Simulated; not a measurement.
A comparison from first-principles data. An acoustic mirror alternates quarter-wave layers of high and low impedance; the larger the ratio, the fewer layers.

SiO2 (P3₁21, hP9) serves as the reference. Each row is paired with the reference. Frequency 2 GHz, 3 pairs, polycrystalline averages.

Methods, by column: density: r²SCAN, relaxed cell; longitudinal speed: r²SCAN, elastic tensor, Hill average.

Runs started from generated or typed cells: hcp Be and PbTe in the structure named; YN in a cinnabar-type cell that relaxed to rock salt. Over 15 meV/atom above the lowest phase of their formula at hand: ZrO2 (17 meV/atom, r²SCAN). Spin–orbit coupling is left out unless named.

Model: Z = ρ v_l; layer = v_l/4f; ratio = larger Z over smaller Z; isolation ≈ 20 × 3 × log₁₀(ratio), up to a constant set by the substrate.

```tsv
crystal	density (g/cm³)	v_l (km/s)	impedance (MRayl)	quarter wave (nm)	impedance ratio	isolation (dB)
SiO2 (P3₂21, hP9)	2.64	6.07	16.02	759	1.000	0
hcp Be	1.89	13.57	?	?	?	?
ZrO2 (Pca2₁)	5.99	7.63	45.70	954	2.853	27
SiO2 (P3₁21, hP9), reference	2.64	6.07	16.02	759	1.000	0
YN (rock salt)	5.83	7.65	?	?	?	?
PbTe (rock salt)	7.97	3.11	24.79	389	1.547	11
```

Task: Complete the blanks.

Result: 
- hcp Be: Z = 1.89 × 13.57 = 25.65 MRayl; quarter wave: 13.57 km/s/(4 × 2 GHz) = 1700 nm; impedance ratio: larger of 25.65/16.02 and its inverse = 1.601; isolation: 20 × 3 × log₁₀(1.601) = 12 dB.
- YN: Z = 5.83 × 7.65 = 44.60 MRayl; quarter wave: 7.65 km/s/(4 × 2 GHz) = 956 nm; impedance ratio: larger of 44.60/16.02 and its inverse = 2.784; isolation: 20 × 3 × log₁₀(2.784) = 27 dB.

By impedance ratio (highest first): ZrO2 (2.853 ± 0.090) ≈ YN (2.784 ± 0.088), hcp Be (1.601 ± 0.051) ≈ PbTe (1.547 ± 0.049), SiO2 (P3₂21, hP9) (1.000 ± 0.032). The ± follows from allowances picked for this note (density 1 %, longitudinal speed 3 %), carried to first order and added in quadrature, each row's own inputs moving alone; ≈ joins neighbours closer than their two ± added in quadrature.

Sputtered films are textured or amorphous and softer than these crystals; shear waves need a mirror of their own. Where several phases of a formula are at hand, those over 0.1 eV/atom above the lowest were not drawn (by r²SCAN where it compared them, else by the largest value; a layered or molecular lowest phase counts only with a dispersion term); other phases could lie lower still. Rows are a sample by related chemistry or structure, familiar materials first, kept where one row at least reaches a ratio of 2.5. Limits of the draw: impedance over 8 MRayl; for moduli and speeds, an anisotropy index under 2.5, no layered crystals; no unfamiliar magnets, and cubic perovskites only if shown or known to be stable. As a rule kept out of such tables: 4f compounds, open-shell compounds run without a Hubbard term, cells found unstable in the tests at hand, cells close to a higher symmetry, and runs set to a pressure or over 12 % in volume from the crystal's fullest run.
